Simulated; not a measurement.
An unnamed-code run. Input:

Unnamed-code input:
```yaml
crystal:
  lattice:
    - [1.617432017, 0.9338248104, 5.2820922694]
    - [-1.617432017, 0.9338248104, 5.2820922694]
    - [0.0, -1.8676496208, 5.2820922694]
  atoms:
    - { symbol: Sc, position: [0.2464132122, 0.2464132122, 0.2464132122] }
    - { symbol: Sc, position: [0.7535867878, 0.7535867878, 0.7535867878] }
    - { symbol: C, position: [0.5, 0.5, 0.5] }
    - { symbol: O, position: [0.0, 0.0, 0.0] }
kpoints:
  mp_grid: { grid: [15, 15, 15] }
  band_path:
    path:
      - [[0.0, 0.0, 0.0], [0.5, 0.5, 0.5], [0.812496698, 0.187503302, 0.5]]  # Γ-T-H_2
      - [[0.5, -0.187503302, 0.187503302], [0.5, 0.0, 0.0], [0.0, 0.0, 0.0], [0.343751651, -0.343751651, 0.0]]  # H_0-L-Γ-S_0
      - [[0.656248349, 0.0, 0.343751651], [0.5, 0.0, 0.5], [0.0, 0.0, 0.0]]  # S_2-F-Γ
    npoints: 16
hamiltonian:
  xc: r2scan
  pseudopotentials: { kind: paw }
scf:
  n_extra_bands: 8
  convergence: { dr2_threshold: 0.0000000001 }
  occupations: { method: gaussian, width: 0.05 }
checkpoint: { write: metal.run }
output:
  forces: true
  stress: true
  eigenvalues: true
  cutoff_correction: 700 eV
  dos:
    e_range: [-15.0, 12.0]
    de: 0.05
    nscf_kmesh: { grid: [22, 22, 22] }
    projected: { site_lists: { cell: [C, O, Sc] } }
```

Output (shortened):

```
basis.fft_grid_basis auto: the FFT boxes are laid along the combinations [[1, 0, -1], [0, 1, -1], [0, 0, 1]] of the cell's own vectors, 3.235, 3.235 and 5.603 …
Pseudopotentials: kind: paw
Pseudopotential: Sc, paw, valence charge 11
Pseudopotential: C, paw, valence charge 4
Pseudopotential: O, paw, valence charge 6
Functional definition: r2SCAN
Crystal: 4 atoms, lattice volume = 47.868 Å³
Basis set: ecut = 500 eV, 1219 PW (Γ), FFT grids on a1−a3, a2−a3, a3, exchange–correlation on 96×96×180 points (64 copies of the dense FFT grid, shifted against one another)
Bands: 24, of which v1, the nominal top of the filled ones, is band 16 counted from 1 (15 counted from 0)
Symmetry: 12 space group operations
Space group: R-3m (ITA 166), of the structure as read, at distance tolerance 3.6e-5 Å
k-points: 344 of 3375
PAW frozen core: Sc, regenerated for the run's functional
PAW frozen core: C, regenerated for the run's functional
PAW frozen core: O, regenerated for the run's functional
Initial wavefunctions: pseudopotential atomic-orbital guess
Eigensolver: davidson
Functional: x = r2scan, c = r2scan; τ floored in thin density (d = 2e-4 eV/Å³)
SCF iter   1: F=—  HF=-5107.275024 eV  |F-HF|=—  |Δ(HF+E_count)|=         —  Δρ=1.80e-2  dr2=2.13e-1  dr2_τ=2.21e-1  ethr=1.77e-3  ⟨swp⟩=4.6  Hψ=30108  notcnv=0
all-band conjugate gradients solve this SCF's bands
preconditioner: auto → none
SCF iter   2: F=—  HF=-5107.405530 eV  |F-HF|=—  |Δ(HF+E_count)|=   1.31e-1  Δρ=1.56e-2  dr2=1.47e-1  dr2_τ=1.94e-2  ethr=6.64e-4  ⟨swp⟩=2.0  Hψ=15982  notcnv=0  defer=538
SCF iter   3: F=—  HF=-5107.376212 eV  |F-HF|=—  |Δ(HF+E_count)|=   2.93e-2  Δρ=4.29e-3  dr2=5.97e-3  dr2_τ=4.77e-4  ethr=4.61e-4  ⟨swp⟩=2.0  Hψ=12340  notcnv=0  defer=538
SCF iter   4: F=—  HF=-5107.376834 eV  |F-HF|=—  |Δ(HF+E_count)|=   6.22e-4  Δρ=1.99e-3  dr2=2.04e-3  dr2_τ=2.09e-4  ethr=1.87e-5  ⟨swp⟩=2.0  Hψ=10668  notcnv=0  defer=538
SCF iter   5: F=—  HF=-5107.376652 eV  |F-HF|=—  |Δ(HF+E_count)|=   1.83e-4  Δρ=7.45e-4  dr2=3.23e-4  dr2_τ=3.01e-5  ethr=6.36e-6  ⟨swp⟩=2.0  Hψ=10263  notcnv=0  defer=537
SCF iter   6: F=—  HF=-5107.376582 eV  |F-HF|=—  |Δ(HF+E_count)|=   7.02e-5  Δρ=8.99e-5  dr2=1.75e-6  dr2_τ=2.11e-7  ethr=1.01e-6  ⟨swp⟩=1.9  Hψ=10782  notcnv=0  defer=537
SCF iter   7: F=—  HF=-5107.376583 eV  |F-HF|=—  |Δ(HF+E_count)|=   9.88e-7  Δρ=1.72e-5  dr2=1.02e-7  dr2_τ=9.88e-9  ethr=5.46e-9  ⟨swp⟩=2.4  Hψ=11480  notcnv=0  defer=537
SCF iter   8: F=—  HF=-5107.376583 eV  |F-HF|=—  |Δ(HF+E_count)|=   4.73e-8  Δρ=4.51e-6  dr2=1.07e-8  dr2_τ=6.69e-10  ethr=3.18e-10  ⟨swp⟩=2.9  Hψ=12544  notcnv=0  defer=537
SCF iter  10: F=-5107.376583 eV  HF=-5107.376583 eV  |F-HF|=0.00e0  |Δ(HF+E_count)|=  1.13e-10  Δρ=2.04e-7  dr2=1.72e-11  dr2_τ=9.75e-13  ethr=1.00e-12  ⟨swp⟩=7.0  Hψ=33596  notcnv=0
SCF 1 converged in 10 iterations: F = -5107.376583 eV  dr2 = 1.72e-11
NSCF: frozen V_eff on 115 k-points
NSCF: frozen V_eff on 1024 k-points
SCF converged after 10 iterations
Free energy (F): -5107.376583 eV
Harris-Foulkes:  -5107.376583 eV  (|F-HF|=0.00e0)
Internal energy: -5107.376448 eV  (E = F + TS)
E sigma→0 (E₀):  -5107.376515 eV
Entropy (-TS):   -0.000135 eV (-0.034 meV/atom)
Estimated correction to a cutoff of 700 eV: -0.011268 eV
Fermi energy:    12.246061 eV
--- Per-component energies (eV) ---
  E_band       = -247.315223
  E_kinetic    = 793.418112
  E_local      = -1689.783433  (includes V_loc(G=0)·N_el)
  E_nonlocal   = 232.797918
  E_hartree    = 566.362647
  E_xc         = -326.571233
  E_vxc        = -461.528462  (∫ρ·V_xc dr)
  E_paw        = -2187.117381  (= ΣΔE_a)
  E_vpaw       = -283.894292  (= ΣTr[D̂ρ^β])
  E_aug_tail   = 0.001012  (compensation charges beyond the density's cutoff)
  E_vtau       = 28.948603  (kinetic-family band-sum trace: ∫τ·v_τ [+ j·A + Jᵃ·Aᵃ] dr)
  E_ewald      = -2495.950391
  E_core_change = -0.533698  (= ΣΔE_core)
  E_smearing   = -0.000135  (= −TS)
  E_closure    =  0.000000  (closes the sum)
  Σ components = -5107.376583   (vs F -5107.376583, Δ=0.00e0)
  [band-id]    e_kinetic+e_local+e_nonlocal+2·e_hartree+e_vxc+e_vpaw+e_augmentation_tail+e_vtau = -247.315248   (vs E_band -247.315223, Δ=-2.54e-5)
--- Forces (eV/Å), atoms counted from 1 ---
  atom   1  Sc     0.00000000     0.00000000     0.00031158
  atom   2  Sc     0.00000000     0.00000000    -0.00031158
  atom   3  C      0.00000000     0.00000000     0.00000000
  atom   4  O      0.00000000     0.00000000     0.00000000
  max |Σ_I F_I| component: 0.0 eV/Å
--- Stress (GPa, compression-positive) ---
        0.003057       0.000000       0.000000
        0.000000       0.003057       0.000000
        0.000000       0.000000      -0.003341
  P = ⅓ Tr σ = 0.0009 GPa (0.009 kbar)
  The stress holds the Pulay correction. Without it, at fixed plane waves, as pw.x and ABINIT print it: P = -0.0908 GPa
  The stress includes an estimate of the error left by incomplete SCF convergence (largest component 0.0000 GPa).
--- Band table (eV; the first three rows and the last of 344) ---
  k-point 0: bands = ["-38.3792", "-38.2987", "-16.4411", "-15.8472", "-15.8472", "-15.8224", "-15.7984", "-15.7984", "-7.7427", "2.2883", "6.2639", "7.8074", "7.8074", "11.3053", "12.2672", "12.2672", "14.6216", "14.6216", "14.6408", "15.8140", "15.8140", "16.5550", "16.9646", "16.9646"]
  k-point 1: bands = ["-38.3762", "-38.2974", "-16.4291", "-15.8654", "-15.8510", "-15.8243", "-15.8205", "-15.8024", "-7.7281", "2.3093", "6.3306", "7.7767", "7.8064", "11.2018", "12.0003", "12.1923", "14.5696", "14.7665", "14.7734", "15.8755", "15.9862", "16.2992", "16.9501", "17.3174"]
  k-point 2: bands = ["-38.3674", "-38.2938", "-16.3944", "-15.9149", "-15.8831", "-15.8616", "-15.8311", "-15.8139", "-7.6886", "2.3786", "6.5069", "7.6654", "7.8007", "10.9258", "11.4798", "12.0235", "14.4236", "15.1012", "15.1347", "15.9975", "16.0511", "16.2817", "16.9247", "17.5371"]
  k-point 343: bands = ["-38.3486", "-38.3252", "-16.1651", "-16.1216", "-15.8518", "-15.8419", "-15.8212", "-15.8117", "-7.6803", "2.0633", "7.5678", "7.8095", "7.9331", "9.6918", "11.5306", "11.6179", "14.7627", "15.0318", "15.3901", "15.7114", "16.0406", "16.1456", "16.9364", "17.0229"]
  band table: 24 of 24 bands, residual norms ≤ 1.0e-3 eV
```

Cost: roughly 2.1 core-minutes on shared cores.

The workflow started from a Materials Project entry (that database holds measured and hypothetical structures alike); the Crystallography Open Database copy checked does not list it. Its standing as an ambient phase is unchecked. The cell was relaxed with r²SCAN under the symmetry of its start; whether a distortion lowers the energy is not shown. The run is not spin-polarised. A small band overlap can be real or an error of a semilocal functional.

Potentials: the later of the program's two PAW sets.

The unnamed code is a plane-wave DFT program.
